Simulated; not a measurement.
Li₃In₂:
```xyz
5
Lattice="2.3689 1.3677 4.8742 -2.3689 1.3677 4.8742 0.0000 -2.7354 4.8742" Properties=species:S:1:pos:R:3 pbc="T T T"
Li     0.0000     0.0000     8.7174
Li     0.0000     0.0000     5.9053
Li     0.0000     0.0000     0.0000
In     0.0000     0.0000     3.0153
In     0.0000     0.0000    11.6073
```

Relaxed with r²SCAN. Special points in fractions of this cell's reciprocal vectors: Γ (0.000, 0.000, 0.000); T (0.500, 0.500, 0.500); H2 (0.781, 0.219, 0.500); H0 (0.500, -0.219, 0.219); L (0.500, 0.000, 0.000); S0 (0.360, -0.360, 0.000); S2 (0.640, 0.000, 0.360); F (0.500, 0.000, 0.500).

Problem. List the band energies nearest the Fermi level at these points for the unnamed program at the r²SCAN level (PAW).

Solution. In eV from the Fermi level; about four levels below and three above (degenerate sets whole), none deeper than 8.9 eV; points with the same levels are listed once.

| k | below | above |
|---|---|---|
| Γ | -8.58 -1.98 -0.83 | 0.62 0.62 1.76 |
| T | -8.08 -4.91 | 0.61 0.61 1.46 1.46 |
| H2 | -5.36 -3.03 -2.59 -0.32 | 1.93 4.33 4.48 |
| L | -6.68 -5.63 -1.80 -0.85 | 0.95 1.30 1.36 |
| S0 | -5.60 -3.15 -1.66 -1.47 | 2.85 3.15 4.73 |
| F | -4.96 -2.67 -1.89 -1.77 | 1.42 5.36 5.87 |

Space group R-3m. The first step of the workflow began from a Materials Project structure, measured or hypothetical; the Crystallography Open Database files this formula in space group No. 166, but the cells were not matched. Whether it is the stable phase at ambient conditions was not checked. The cell was relaxed with r²SCAN under the symmetry of its start; whether a distortion lowers the energy is not shown. Scalar-relativistic: spin–orbit coupling is off unless named, which matters more the heavier the elements.

Potentials: the later of the program's two PAW sets.
